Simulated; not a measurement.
CoBr₂ (CdI2 type, P-3m1) at seven volumes, the unnamed program at the r²SCAN+D4 level (PAW), shape and atoms relaxed at each. One row is withheld.

| V (Å³/atom) | P (GPa) | gap on the k-mesh (eV) |
|---|---|---|
| 22.526 | ? | ? |
| 23.268 | 1.60 | 1.41 |
| 24.011 | 0.66 | 1.46 |
| 24.754 | 0.00 | 1.50 |
| 25.496 | -0.49 | 1.52 |
| 26.239 | -0.72 | 1.53 |
| 26.981 | -0.85 | 1.54 |

Task: Fit the shown pressures and predict the withheld one.

Result: Third-order Birch–Murnaghan: P = (3/2)B₀(x^(7/2) − x^(5/2))[1 + (3/4)(B′ − 4)(x − 1)] with x = (V₀/V)^(2/3). Least squares on the six rows gives V₀ = 24.730 Å³/atom, B₀ = 18.40 GPa, B′ = 12.63. At V = 22.526, x = 1.0642 and P = 2.93 GPa. The run itself gave 2.83 GPa.

Task: Do the same for the gap.

Result: A parabola in y = ln(V/V₀) gives E_g = 1.50 + (1.0)y + (-6)y² eV; at y = -0.0933 that is 1.35 eV. The run gave 1.35 eV.

The first step of the workflow began from a Materials Project structure, measured or hypothetical; the Crystallography Open Database files this formula in space group No. 164, but the cells were not matched. Its standing as an ambient phase is unchecked. The r²SCAN+D4 relaxation kept the symmetry of its start; its stability against distortions is not shown here. Magnetic state: ferromagnetic, chosen from 3 collinear starts compared on coarse meshes (ties went to the first, and starts can fall back to one state), not a proven ground state. Other orbital occupations within this spin state were not tried. No Hubbard U is applied. Spin–orbit coupling is left out wherever it is not named.

Potentials: the later of the program's two PAW sets.
